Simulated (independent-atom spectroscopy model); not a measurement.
# Angle-resolved photoemission from 0.65 nm WS₂ on GaN

Model calculation of the angle-resolved photoelectron peak ratio of a uniform film on a substrate, with effective attenuation lengths from TPP-2M inelastic mean free paths (nominal band gaps) corrected for elastic scattering by the single-scattering albedo, Dirac-Hartree-Slater cross sections, magic-angle geometry in the dipole approximation. Angles are from the surface normal. Film WS₂ (7.29 g/cm³) on GaN (6.15 g/cm³), photon energy 1486.7 eV, peaks W 4d5/2 (film) and Ga 2p3/2 (substrate).

Attenuation lengths: 1.81 nm for the film peak in the film, 0.738 nm for the substrate peak in the film and 0.707 nm in the substrate.

The ratio is R = R∞·[1 − exp(−d/(L_f cos θ))]/exp(−d/(L_s cos θ)), with L_f and L_s the first two lengths and R∞ = 0.4640 the ratio of the bulk signals, which holds the third.

```csv
emission angle (°),film/substrate ratio
0,0.337
10,0.346
20,0.376
30,0.435
40,0.548
45,0.642
50,0.781
55,1.00
```
